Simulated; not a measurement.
## Cd started on a Sr site and an O vacancy, 4.77 Å apart on the ideal sites in cubic perovskite SrTiO3, 39 atoms, charge −1

All numbers come from an electronic-structure code (PAW, plane waves, no spin–orbit coupling) at the single k point (¼, ¼, ¼) without its symmetry partners. The atoms were relaxed with PBEsol in a fixed cell; other functionals are single points on those atoms unless said otherwise. The valence top and gap of the host come from its small cell on a dense mesh, with the band extrema sought between the mesh points, lined up by the mean potential, PBEsol gap 1.85 eV, r²SCAN gap 2.29 eV. The charge correction uses an assumed dielectric constant of 300.

Cell: a = 7.783 Å, b = 7.783 Å, c = 7.783 Å, α = 90.00°, β = 90.00°, γ = 90.00°.

Nearest atoms after relaxation, from the placed atom (for vacancies from the middle of the vacant sites): O at 2.71 Å, O at 2.77 Å, O at 2.79 Å, O at 2.81 Å, O at 2.85 Å, O at 2.87 Å, O at 2.91 Å, Ti at 2.92 Å.

Chemical potentials μ are those of reference phases of the elements at zero temperature by the same functional (the usual solids, diamond for C, grey Sn, and the molecules H2, N2, O2, F2, Cl2, Br2 and S8).

| functional | E(defect) − E(host) − Σ nμ + q·E_VBM (eV) | monopole (eV) | alignment (eV) | formation energy at E_F = VBM (eV) | moment (μB) | wall time, shared host |
| --- | --- | --- | --- | --- | --- | --- |
| PBEsol | 13.23 | 0.01 | 0.04 | 13.28 | 1.0 | 2.7 min on NVIDIA H100 (relaxation) |
| r²SCAN | 14.30 | 0.01 | 0.03 | 14.34 | 1.0 | 3.7 min on 2 threads of EPYC 7R13 |

(1) How does the monopole term follow by hand for this cubic cell?

r²SCAN one-electron levels near the gap (the ten most localised at most), from the host's valence top, not corrected for the charge's images:

```csv
level (eV),spin,filling,atoms sharing it,element of the atom with most weight
1.97,up,1.00,6.0,Cd
1.98,down,1.00,5.8,Cd
```

The charge may sit partly in a band of the host, at the cell's one k point and not at the band edge; then the formation energy is too high and the charge correction doesn't apply as it stands.

All elements are taken at their own reference at once; growth conditions shift these energies, within the limits that competing phases set.

The ideal cubic host may itself distort, and that gain is in these energies.

One k point and a cell of this size can leave errors of several tenths of an eV in such numbers.

Results:

(1) q²·α·e²/(4πε₀)/(2εL) with the Madelung constant α = 2.837 and e²/4πε₀ = 14.40 eV·Å: 1 × 2.837 × 14.40 / (2 × 300 × 7.783) = 0.01 eV.
